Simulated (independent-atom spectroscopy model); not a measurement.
**X-ray reflectivity of AlN / Si**

Model calculation of the specular X-ray reflectivity by Parratt recursion with Névot-Croce roughness and Henke factors; no beam divergence or background; θ is the grazing angle of incidence, not 2θ. Photon energy 8047.8 eV; layers from the top.

| layer | density (g/cm³) | thickness (nm) | roughness of its top (nm) |
| --- | --- | --- | --- |
| AlN | 3.21 | 2.68 | 0.57 |
| Si | 2.33 | substrate | 0.28 |

(θ (°), log₁₀ R): (0.100, -0.01), (0.150, -0.01), (0.200, -0.03), (0.250, -0.77), (0.300, -1.27), (0.350, -1.59), (0.400, -1.84), (0.450, -2.05), (0.500, -2.22), (0.550, -2.38), (0.600, -2.53), (0.650, -2.67), (0.700, -2.81), (0.750, -2.94), (0.800, -3.06), (0.850, -3.19), (0.900, -3.32), (0.950, -3.45), (1.000, -3.58), (1.050, -3.71), (1.100, -3.85), (1.150, -3.99), (1.200, -4.14), (1.250, -4.30), (1.300, -4.46), (1.350, -4.63), (1.400, -4.81), (1.450, -5.01), (1.500, -5.21), (1.550, -5.41), (1.600, -5.62), (1.650, -5.79), (1.700, -5.90), (1.750, -5.95), (1.800, -5.94), (1.850, -5.91), (1.900, -5.88), (1.950, -5.85), (2.000, -5.84), (2.050, -5.83), (2.100, -5.84), (2.150, -5.86), (2.200, -5.89), (2.250, -5.92), (2.300, -5.97), (2.350, -6.02), (2.400, -6.09), (2.450, -6.15), (2.500, -6.23), (2.550, -6.32)

The reflectivity stays below one half from 0.25° on. Away from its ends the grid shows 1 minimum deeper than 0.02 in log₁₀ R, and log₁₀ R is -6.3 at 2.55°.
